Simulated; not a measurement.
Monolayer C (α-graphyne-type, P6/mmm in the vacuum cell, 8 atoms) under equal strain ε along x and y, atoms relaxed, DFT-r²SCAN+D4 with PAW potentials. Strained cells keep size and symmetry, so buckling is not allowed; words on stability below refer to the unstrained layer.

```
ε (%)  tension xx (N/m)
-----  ----------------
-4                -9.07
-2                -4.11
0                  0.00
2                  3.38
4                     ?
```

Fit the shown tensions and predict the withheld one.

A parabola gives σ = 0.02 + 187.5ε + (-988)ε² N/m, whose slope estimates C11 + C12. At ε = 0.04 that is 5.94 N/m. The run itself gave 6.14 N/m.

The layer was typed in or built on a layer type; whether it exists free-standing was not checked. It is flat by the symmetry kept. The cell was relaxed with r²SCAN+D4 under the symmetry of its start; its stability against distortions is not shown here.

Potentials: the later of the program's two PAW sets.
